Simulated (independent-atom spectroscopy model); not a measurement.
Calculated: refractive index n = 1 − δ + i β from Henke atomic scattering factors, independent atoms; the tables cover 30 eV to 30 keV.

The intended calculation: Dy₂Ni₃B₆, density 8.156 g/cm³, photon energy 676.8 eV.

Q: This was typed. What does the program do?

```yaml
formula: Dy6Ni3B2
density: 8.156   # g/cm3
photon_energy: 676.8   # eV
```

A: It runs and returns δ = 1.750e-03, β = 5.880e-04. The atom counts were typed in reverse order, Dy₆Ni₃B₂ for Dy₂Ni₃B₆. The sound input gives δ = 2.020e-03 and β = 5.271e-04.
